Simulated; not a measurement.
A run. Input:

Input:
```yaml
crystal:
  lattice:
    - [4.2554025285, 0.0, 0.0]
    - [0.0, 5.3890241483, 0.0]
    - [0.0, 0.0, 4.8200840836]
  atoms:
    - { symbol: Cu, position: [0.5, 0.0, 0.2968213381] }
    - { symbol: Cu, position: [0.0, 0.5, 0.7031786619] }
    - { symbol: Cu, position: [0.0, 0.7530758811, 0.1536247876] }
    - { symbol: Cu, position: [0.0, 0.2469241189, 0.1536247876] }
    - { symbol: Cu, position: [0.5, 0.7469241189, 0.8463752124] }
    - { symbol: Cu, position: [0.5, 0.2530758811, 0.8463752124] }
    - { symbol: Sn, position: [0.5, 0.5, 0.3458836776] }
    - { symbol: Sn, position: [0.0, 0.0, 0.6541163224] }
kpoints:
  mp_grid: { grid: [10, 8, 9] }
basis: { xc_grid: 2 }
hamiltonian:
  xc: pbesol
  pseudopotentials: { paw: { folder: ./paw }, kind: paw }
scf:
  occupations: { method: gaussian, width: 0.1 }
relax:
  f_tol: 0.002
  max_steps: 60
  cell: { stress_tol: 0.015 }
output: { eigenvalues: true }
```

Output (shortened):

```
Pseudopotential: Cu, paw, valence charge 19
Pseudopotential: Sn, paw, valence charge 14
Functional definition: PBEsol
Crystal: 8 atoms, lattice volume = 110.536 Å³
Basis set: ecut = 420 eV, 2137 PW (Γ), exchange–correlation on 60×80×72 points (8 copies of the dense FFT grid, shifted against one another)
Bands: 86, of which v1, the nominal top of the filled ones, is band 71 counted from 1 (70 counted from 0)
Symmetry: 8 space group operations
Space group: Pmmn (ITA 59), of the structure as read, at distance tolerance 4.8e-5 Å
k-points: 150 of 720
SCF 1 converged in 10 iterations: F = -51432.473183 eV  dr2 = 4.37e-8
relax step   1: F+E_penalty+E_count = -51432.47318333 eV  Δ(F+E_penalty+E_count) = +0.000e0 eV  max|allowed force component| = 2.124e-2 eV/Å  Δτ_max = 0.0000 Å  P = +0.066 GPa  Ω = 110.536 Å³  (10 SCF iters, dr2 threshold 1.00e-7 eV, accepted)
Crystal: 8 atoms, lattice volume = 110.551 Å³
Basis set: ecut = 420 eV, 2141 PW (Γ), exchange–correlation on 60×80×72 points (8 copies of the dense FFT grid, shifted against one another)
SCF 2 converged in 6 iterations: F = -51432.477709 eV  dr2 = 1.54e-8
relax step   2: F+E_penalty+E_count = -51432.47770872 eV  Δ(F+E_penalty+E_count) = -4.525e-3 eV  max|allowed force component| = 8.153e-3 eV/Å  Δτ_max = 0.0027 Å  P = +0.019 GPa  Ω = 110.551 Å³  energy of the carried Pulay correction = -7.434e-6 eV  (6 SCF …
Crystal: 8 atoms, lattice volume = 110.528 Å³
Basis set: ecut = 420 eV, 2147 PW (Γ), exchange–correlation on 60×80×72 points (8 copies of the dense FFT grid, shifted against one another)
SCF 3 converged in 6 iterations: F = -51432.479125 eV  dr2 = 7.09e-9
relax step   3: F+E_penalty+E_count = -51432.47912475 eV  Δ(F+E_penalty+E_count) = -1.416e-3 eV  max|allowed force component| = 1.498e-2 eV/Å  Δτ_max = 0.0060 Å  P = +0.037 GPa  Ω = 110.528 Å³  energy of the carried Pulay correction = +4.439e-6 eV  (6 SCF …
Crystal: 8 atoms, lattice volume = 110.549 Å³
Basis set: ecut = 420 eV, 2155 PW (Γ), exchange–correlation on 60×80×72 points (8 copies of the dense FFT grid, shifted against one another)
SCF 4 converged in 6 iterations: F = -51432.479146 eV  dr2 = 3.60e-9
relax step   4: F+E_penalty+E_count = -51432.47914630 eV  Δ(F+E_penalty+E_count) = -2.156e-5 eV  max|allowed force component| = 1.158e-2 eV/Å  Δτ_max = 0.0025 Å  P = -0.004 GPa  Ω = 110.549 Å³  energy of the carried Pulay correction = -6.542e-6 eV  (6 SCF …
Crystal: 8 atoms, lattice volume = 110.540 Å³
SCF 5 converged in 6 iterations: F = -51432.479174 eV  dr2 = 1.01e-9
relax step   5: F+E_penalty+E_count = -51432.47917383 eV  Δ(F+E_penalty+E_count) = -2.753e-5 eV  max|allowed force component| = 5.499e-4 eV/Å  Δτ_max = 0.0018 Å  P = -0.002 GPa  Ω = 110.540 Å³  energy of the carried Pulay correction = -1.789e-6 eV  (6 SCF …
Crystal: 8 atoms, lattice volume = 110.540 Å³
Basis set: ecut = 420 eV, 2155 PW (Γ), exchange–correlation on 60×80×64 points (8 copies of the dense FFT grid, shifted against one another)
SCF 6 converged in 7 iterations: F = -51432.479145 eV  dr2 = 1.80e-12
relax step   6: F+E_penalty+E_count = -51432.47914531 eV  Δ(F+E_penalty+E_count) = +2.852e-5 eV  max|allowed force component| = 5.589e-4 eV/Å  Δτ_max = 0.0000 Å  P = -0.002 GPa  Ω = 110.540 Å³  stress off target by 3.52e-3 GPa  SCF on the basis re-selected at …
SCF converged after 7 iterations
Free energy (F): -51432.479145 eV
Harris-Foulkes:  -51432.479145 eV  (|F-HF|=1.46e-11)
Internal energy: -51432.467245 eV  (E = F + TS)
E sigma→0 (E₀):  -51432.473195 eV
Entropy (-TS):   -0.011900 eV (-1.488 meV/atom)
Fermi energy:    16.344384 eV
--- Per-component energies (eV) ---
  E_band       = -2256.885319
  E_kinetic    = 1914.072047
  E_local      = -30374.086488  (includes V_loc(G=0)·N_el)
  E_nonlocal   = 5649.348228
  E_hartree    = 13173.176758
  E_xc         = -663.951704
  E_vxc        = -698.460832  (∫ρ·V_xc dr)
  E_paw        = -19269.401723  (= ΣΔE_a)
  E_vpaw       = -5094.117598  (= ΣTr[D̂ρ^β])
  E_aug_tail   = 0.006004  (compensation charges beyond the density's cutoff)
  E_ewald      = -21863.437262
  E_core_change = 1.806895  (= ΣΔE_core)
  E_smearing   = -0.011900  (= −TS)
  E_closure    =  0.000000  (closes the sum)
  Σ components = -51432.479145   (vs F -51432.479145, Δ=0.00e0)
--- Forces (eV/Å), atoms counted from 1 ---
  atom   1  Cu     0.00000000     0.00000000    -0.00014241
  atom   2  Cu     0.00000000     0.00000000     0.00014241
  atom   3  Cu     0.00000000     0.00055887    -0.00034817
  atom   4  Cu     0.00000000    -0.00055887    -0.00034817
  atom   5  Cu     0.00000000    -0.00055887     0.00034817
  atom   6  Cu     0.00000000     0.00055887     0.00034817
  atom   7  Sn     0.00000000     0.00000000     0.00018496
  atom   8  Sn     0.00000000     0.00000000    -0.00018496
  max |Σ_I F_I| component: 1.04e-17 eV/Å
--- Stress (GPa, compression-positive) ---
       -0.003201       0.000000       0.000000
        0.000000      -0.003518       0.000000
        0.000000       0.000000      -0.000323
  P = ⅓ Tr σ = -0.0023 GPa (-0.023 kbar)
--- Band table (eV; the first three rows and the last of 150) ---
  k-point 0: bands = ["-96.3156", "-96.3132", "-96.3112", "-96.3092", "-96.2751", "-96.2747", "-53.8827", "-53.8733", "-53.8703", "-53.8638", "-53.8595", "-53.8551", "-53.8520", "-53.8417", "-53.8319", "-53.8286", "-53.8257", "-53.8199", "-53.8036", …
  k-point 1: bands = ["-96.3156", "-96.3132", "-96.3112", "-96.3092", "-96.2751", "-96.2747", "-53.8827", "-53.8733", "-53.8701", "-53.8639", "-53.8594", "-53.8554", "-53.8521", "-53.8416", "-53.8317", "-53.8284", "-53.8257", "-53.8199", "-53.8037", …
  k-point 2: bands = ["-96.3156", "-96.3132", "-96.3112", "-96.3092", "-96.2751", "-96.2747", "-53.8826", "-53.8733", "-53.8697", "-53.8642", "-53.8593", "-53.8561", "-53.8522", "-53.8417", "-53.8311", "-53.8281", "-53.8258", "-53.8201", "-53.8038", …
  k-point 149: bands = ["-96.3124", "-96.3124", "-96.3121", "-96.3121", "-96.2751", "-96.2751", "-53.8775", "-53.8775", "-53.8723", "-53.8723", "-53.8491", "-53.8491", "-53.8479", "-53.8479", "-53.8286", "-53.8286", "-53.8201", "-53.8201", "-53.8099", …
--- Relaxed structure (5 steps of the walk, 5 accepted, 1 SCFs on fresh bases) ---
  F+E_penalty+E_count = -51432.47914531 eV   max|allowed force component| = 5.589e-4 eV/Å   (the final SCF, on the basis selected at the relaxed cell)
  cell:  # Å, volume = 110.5399 Å³
    - [4.250328371505637, 0.0, 0.0]
    - [0.0, 5.444356157019561, 0.0]
    - [0.0, 0.0, 4.77694128700678]
  atoms:
    - { symbol: Cu, position: [0.49999999999999994, 0.0, 0.2974571025072177] }
    - { symbol: Cu, position: [0.0, 0.5, 0.7025428974927824] }
    - { symbol: Cu, position: [0.0, 0.753278514035523, 0.15450722542519746] }
    - { symbol: Cu, position: [0.0, 0.24672148596447735, 0.15450722542519746] }
    - { symbol: Cu, position: [0.49999999999999994, 0.7467214859644771, 0.8454927745748028] }
    - { symbol: Cu, position: [0.49999999999999994, 0.25327851403552265, 0.8454927745748028] }
    - { symbol: Sn, position: [0.49999999999999994, 0.5, 0.3446682005763113] }
    - { symbol: Sn, position: [0.0, 0.0, 0.6553317994236887] }
```

Cost: around 9 core-minutes (rough) on shared cores.

The first step of the workflow began from a Materials Project structure, measured or hypothetical; the Crystallography Open Database files this formula in space group No. 59, but the cells were not matched. Whether it is the stable phase at ambient conditions was not checked. The cell was relaxed with PBEsol under the symmetry of its start; its stability against distortions is not shown here. The run is not spin-polarised. Spin–orbit coupling is left out wherever it is not named.

Potentials: the earlier of the program's two PAW sets. The files were generated under PBE; for other functionals the program regenerates the frozen cores, and for LDA and PBEsol the local potential too.

The program is a plane-wave DFT code.
